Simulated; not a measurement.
## A decomposition energy, worked out: BaCu3

Theory: DFT PBE, scalar-relativistic, plane waves, PAW. All cells share a 420 eV cutoff and Γ-centred k meshes spaced at most about 0.3 Å⁻¹ (about 0.25 or finer for metals, 2π included). No spin polarisation.

Energies over the elements count from the elements' standard structures at the same level, with no fitted energy shifts.

These are static total energies at zero pressure.

A trial structure of BaCu3 (reached from: LiZn3 type (P-6m2); relaxed: space group P-6m2 (No. 187), a = 3.929 Å, c = 6.998 Å) has a formation energy of 0.395 eV/atom. At its composition the lowest mixture among the elements and 2 reference phases computed alike (others may be missing) consists of these:

```tsv
phase	source	ΔE_f (eV/atom)
BaCu13 (Fm-3c)	Materials Project	-0.022
BaCu (P6_3/mmc)	Materials Project	-0.084
```

**Question.** Write the balanced decomposition and find its energy per atom, per formula unit and per mole of formula units.

**Answer.** Balancing Ba and Cu gives 6 BaCu3 → BaCu13 + 5 BaCu. The left side holds 24 atoms, and the products take 14/24 (BaCu13) and 10/24 (BaCu) of them. The mixture therefore lies at 14/24 × (-0.022) + 10/24 × (-0.084) = -0.048 eV/atom. The reaction energy is -0.048 − (0.395) = -0.443 eV/atom. Times 4 atoms that is -1.772 eV per BaCu3, and times 96.485 it is -171 kJ per mole of BaCu3. Decomposition is downhill, so the trial structure is unstable against this mixture.
